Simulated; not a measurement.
Question: Each is relaxed and computed with an electronic-structure code at the r²SCAN level (PAW). Which is the only metal?
(A) SiC, P6_422 (Si on 3c, C on 3d)
(B) SiNi, Pnma (Ni on 4c, Si on 4c)
(C) SiO2, P3_121 (Si on 3b, O on 6c)
(D) MnO2, Pnma (Mn on 4c, O on 4c, O on 4c)

Answer: B, SiNi, Pnma (Ni on 4c, Si on 4c). SiNi: metal; SiO2: gap 6.60 eV (indirect); SiC: gap 1.18 eV (indirect); MnO2: gap 1.42 eV. Spin orders computed, not proven ground states: MnO2, Pnma (Mn on 4c, O on 4c, O on 4c) antiferromagnetic. Typed or built starts, not in the databases checked: SiC, P6_422 (Si on 3c, C on 3d). Not the usual ambient phase: SiC, P6_422 (Si on 3c, C on 3d); MnO2, Pnma (Mn on 4c, O on 4c, O on 4c). Began spin-polarised and lost the moments: SiNi, Pnma (Ni on 4c, Si on 4c). All cells were relaxed under the symmetry of their starts (and spin orders); stability against distortions was not tested throughout. No Hubbard U is applied.

Potentials: the later of the program's two PAW sets.
